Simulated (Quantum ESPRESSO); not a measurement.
```xyz
10
Lattice="4.0477 0.0000 0.0000 0.0000 4.0477 0.0000 0.0000 0.0000 7.8350" Properties=species:S:1:pos:R:3 pbc="T T T"
K      2.0238     2.0238     3.9175
Na     2.0238     2.0238     0.0000
Mg     0.0000     0.0000     1.9347
Mg     0.0000     0.0000     5.9002
F      2.0238     0.0000     1.9040
F      2.0238     0.0000     5.9310
F      0.0000     2.0238     1.9040
F      0.0000     2.0238     5.9310
F      0.0000     0.0000     0.0000
F      0.0000     0.0000     3.9175
```
The cell was made here from a computed Materials Project entry: strained by -2 % along the unique axis and by +1 % across it, atoms relaxed (PBE without dispersion, pw.x of a modified build of Quantum ESPRESSO, symmetry kept). The parent is KNaMg2F6 in P4/mmm; whether this form has been observed was not checked. Stability against distortions was not tested.

A lattice sum over point charges, one formal value an element (K +1, Na +1, Mg +2, F -1), with no Sternheimer factor, costs far less than a self-consistent run. Taken along the main axis of each site's self-consistent tensor, it gives:

| site | V along that axis, point charges (a.u.) |
|---|---|
| Mg (atoms 3, 4) | -0.007 |
| F1 (atoms 5, 6, 7, 8) | 0.093 |
| F2 (atom 9) | 0.118 |
| F3 (atom 10) | 0.104 |

Question: How do the values of the PAW reconstruction of the field gradient on a scalar-relativistic PBE ground state (Quantum ESPRESSO, JTH datasets) compare?

Answer: 
| site | Vzz, PAW (a.u.) | PAW over point charges |
|---|---|---|
| Mg | -0.089 | 12 |
| F1 | 0.430 | 4.6 |
| F2 | 0.377 | 3.2 |
| F3 | 0.466 | 4.5 |
  Cores are frozen. Against all-electron runs on small test molecules, this scheme's |Vzz| missed by −6 to +4 % (−29 % in KF) on F. Mg had no test against all-electron runs.
